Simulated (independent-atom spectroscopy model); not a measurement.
X-ray reflectivity of Sc / SiO₂

Calculated: specular X-ray reflectivity by Parratt recursion with Névot-Croce roughness and Henke factors; no beam divergence or background; θ is the grazing angle of incidence, not 2θ. Photon energy 8047.8 eV; layers from the top.

```
layer  density (g/cm³)  thickness (nm)  roughness of its top (nm)
   Sc             2.84            4.15                       0.11
 SiO₂              2.2       substrate                       0.92
```

(θ (°), log₁₀ R): (0.100, -0.02), (0.150, -0.04), (0.200, -0.08), (0.250, -0.93), (0.300, -1.37), (0.350, -1.66), (0.400, -1.90), (0.450, -2.10), (0.500, -2.28), (0.550, -2.45), (0.600, -2.62), (0.650, -2.77), (0.700, -2.93), (0.750, -3.08), (0.800, -3.22), (0.850, -3.36), (0.900, -3.49), (0.950, -3.62), (1.000, -3.73), (1.050, -3.83), (1.100, -3.91), (1.150, -3.99), (1.200, -4.06), (1.250, -4.12), (1.300, -4.17), (1.350, -4.23), (1.400, -4.28), (1.450, -4.34), (1.500, -4.39), (1.550, -4.45), (1.600, -4.51), (1.650, -4.57), (1.700, -4.62), (1.750, -4.68), (1.800, -4.73), (1.850, -4.79), (1.900, -4.84), (1.950, -4.89), (2.000, -4.94), (2.050, -4.98), (2.100, -5.03), (2.150, -5.07), (2.200, -5.11), (2.250, -5.15), (2.300, -5.19), (2.350, -5.23), (2.400, -5.27), (2.450, -5.31), (2.500, -5.35), (2.550, -5.38)

The reflectivity stays below one half from 0.25° on. Away from its ends the grid shows no minima deeper than 0.02 in log₁₀ R, and log₁₀ R is -5.4 at 2.55°.
